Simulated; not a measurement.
# MgMnCd₆O₈ — quadrupolar parameters

The cell is a computed structure from the Materials Project (it need not be an observed phase), atoms as given.

```cif
data_MgMnCd6O8
_symmetry_space_group_name_H-M 'Fm-3m'
_symmetry_Int_Tables_number 225
_cell_length_a 9.4215
_cell_length_b 9.4215
_cell_length_c 9.4215
_cell_angle_alpha 90.000
_cell_angle_beta 90.000
_cell_angle_gamma 90.000
loop_
_atom_site_label
_atom_site_type_symbol
_atom_site_symmetry_multiplicity
_atom_site_Wyckoff_symbol
_atom_site_fract_x
_atom_site_fract_y
_atom_site_fract_z
Mg Mg 4 b 0.5000 0.5000 0.5000
Mn Mn 4 a 0.0000 0.0000 0.0000
Cd Cd 24 d 0.0000 0.2500 0.2500
O9 O 24 e 0.2550 0.5000 0.5000
O10 O 8 c 0.2500 0.2500 0.2500
```

One atom of each set is listed; the run and its k-mesh use a cell of 16 atoms with edges of 6.66, 6.66, 6.66 Å.

Computed with an electronic-structure code: DFT, r2SCAN, plane waves and PAW, scalar-relativistic, collinear spin, 500 eV cutoff, Γ-centred 6×6×6 k-points, Fermi–Dirac smearing 0.05 eV. Start moments as typed (μB): 5 on each Mn, none on the rest.

C_Q = eQV_zz/h, which is 24.18 MHz for Q = 1 b and V_zz = 10²¹ V/m²; η = (V_xx − V_yy)/V_zz.

²⁵Mg: I = 5/2, Q = 199.4 mb; ⁵⁵Mn: I = 5/2, Q = 330.0 mb; ¹⁷O: I = 5/2, Q = -25.58 mb. Nuclear quadrupole moments: year-2017 set (Pyykkö).

Question: What field gradients does the calculation give at each kind of site?

Answer: 

```json
{"site": "Mg", "atoms": "1", "first shell": "6 O at 2.31 Å", "V_zz (10²¹ V/m²)": "0.00", "η": "–", "C_Q (MHz)": "0"}
{"site": "Mn", "atoms": "1", "first shell": "6 O at 2.40 Å", "V_zz (10²¹ V/m²)": "0.00", "η": "–", "C_Q (MHz)": "0"}
{"site": "Cd", "atoms": "6", "first shell": "6 O at 2.36 Å", "V_zz (10²¹ V/m²)": "-0.82", "η": "0.74", "C_Q (MHz)": "–"}
{"site": "O9", "atoms": "6", "first shell": "1 Mg at 2.31 Å, 4 Cd at 2.36 Å, 1 Mn at 2.40 Å", "V_zz (10²¹ V/m²)": "-1.07", "η": "0.00", "C_Q (MHz)": "0.661"}
{"site": "O10", "atoms": "2", "first shell": "6 Cd at 2.36 Å", "V_zz (10²¹ V/m²)": "0.00", "η": "–", "C_Q (MHz)": "0"}
```

An axis of threefold or higher order runs through O9, so V_zz lies along it and η is zero. Mg, Mn and O10 sit on a cubic site, where every gradient vanishes.

Cd has no stable isotope with a ground-state quadrupole moment in the table, so no C_Q is given.

At this cell the r2SCAN pressure is -7 GPa, so with r2SCAN the cell would shrink if it were relaxed. The entry's cell may itself be off. The program didn't check the stability of this electronic state in full, so a lower one may lie near. Without spin–orbit coupling (the program notes it for Cd) the gradients can shift by some per cent, and by up to a factor of two, as the program warns. With a gap of 0.19 eV under a smearing of 0.05 eV the band edges are partly filled, so small gradients can hang on the smearing and the k-mesh. All moments are parallel here, as the start or the cell imposes; many such compounds order antiparallel, where fields and spin densities carried over to other atoms largely cancel. The magnetic order is the one that the run reached from its start moments, not necessarily the measured one.

The run took 3.8 min of wall time (3.8 min of CPU time) and 1.6 GiB at its peak, on 1 thread of Arm Neoverse V2 (aarch64; 28 cores open to the job, memory cap 3.0 GiB, no GPU), a shared host with a load of 0.9 a core.
